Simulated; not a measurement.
Bands of ThSi$_{2}$

```yaml
crystal:
  lattice:
    - [4.10249, 0.00000, 0.00000]
    - [-2.05124, 3.55286, 0.00000]
    - [0.00000, 0.00000, 4.19693]
  atoms:
    - { symbol: Th, position: [0.00000, 0.00000, 0.00000] }
    - { symbol: Si, position: [0.66667, 0.33333, 0.50000] }
    - { symbol: Si, position: [0.33333, 0.66667, 0.50000] }
```

Atom numbers follow the list: Th1, Si2, Si3.

Structure from Materials Project entry mp-7497 (possibly hypothetical), not relaxed further.

Spin–orbit coupling is left out, though it moves levels of the heavy atoms by tenths of an eV or more.

The calculation used an electronic-structure code, DFT, LDA, all-electron LAPW, scalar-relativistic.

The runs use a Γ-centred 9×9×8 k mesh, Fermi–Dirac smearing of 0.05 eV, basis error target 1 meV/atom, no spin polarisation.

Points in fractions of the reciprocal vectors of this cell: Γ (0, 0, 0), M (0.5, 0, 0), K (0.333, 0.333, 0), A (0, 0, 0.5), L (0.5, 0, 0.5), H (0.333, 0.333, 0.5). The path joins them by straight lines in the order Γ–M–K–Γ–A–L–H–A–L; legs that retrace an earlier one aren't tabulated. Energies are in eV from the Fermi level.

Question: Metal or insulator at this level of theory?

Answer: No gap opens: metallic or semimetallic.

Question: Tabulate bands 24 to 30, counted from the lowest band of the run, along the path.

Answer: 
```csv
k (1/Å),point,band 24,band 25,band 26,band 27,band 28,band 29,band 30
0.00,Γ,-3.52,-2.21,-2.18,-1.95,0.25,0.25,1.61
0.22,,-3.52,-2.36,-2.00,-0.97,0.10,0.36,1.20
0.44,,-3.55,-2.74,-2.09,-0.58,0.41,0.76,1.33
0.66,,-3.61,-3.08,-2.74,-0.21,0.48,1.32,1.38
0.88,M,-3.65,-3.20,-3.01,-0.44,1.19,1.26,1.70
1.01,,-4.28,-3.15,-2.41,-0.76,1.05,1.54,1.60
1.14,,-5.13,-3.00,-1.59,-1.37,0.70,1.32,1.97
1.27,,-5.82,-2.75,-1.94,-0.76,0.30,0.91,2.25
1.39,K,-6.10,-2.41,-2.41,-0.06,-0.06,0.57,2.37
1.65,,-5.37,-2.89,-1.44,-0.77,-0.48,1.42,2.11
1.91,,-4.21,-2.81,-1.52,-0.50,-0.21,0.59,1.78
2.16,,-3.57,-2.41,-1.93,-0.75,-0.07,0.54,1.03
2.42,Γ,-3.52,-2.21,-2.18,-1.95,0.25,0.25,1.61
2.60,,-3.45,-3.28,-1.84,-1.28,-0.08,-0.08,1.42
2.79,,-3.26,-3.26,-1.52,-0.70,-0.70,-0.34,0.92
2.98,,-3.03,-3.03,-1.18,-1.18,-1.02,0.38,0.38
3.16,A,-2.91,-2.91,-1.36,-1.36,-0.58,0.15,0.15
3.39,,-4.19,-3.43,-1.07,-1.03,-0.60,0.38,0.71
3.61,,-4.70,-4.11,-1.87,-0.77,0.68,0.97,1.75
3.83,,-4.54,-3.90,-2.06,-0.46,1.53,1.69,2.05
4.05,L,-4.69,-3.72,-1.80,-0.32,1.72,2.00,2.05
4.18,,-4.55,-3.58,-1.85,-0.20,1.61,1.96,2.05
4.30,,-4.28,-3.20,-1.99,0.17,1.30,1.81,2.06
4.43,,-4.09,-2.69,-2.17,0.72,0.89,1.57,1.93
4.56,H,-4.04,-2.34,-2.34,0.68,1.24,1.24,1.84
4.81,,-4.12,-2.97,-2.46,0.39,1.20,1.25,2.09
5.07,,-4.32,-4.04,-2.11,-0.42,0.56,1.13,2.01
5.32,,-4.48,-3.51,-1.19,-0.98,-0.50,0.46,1.06
5.58,A,-2.91,-2.91,-1.36,-1.36,-0.58,0.15,0.15
```

Timing: the run behind this (3 atoms in its input) took 32 s (wall time) on one thread (processor not recorded). The program was a development build.
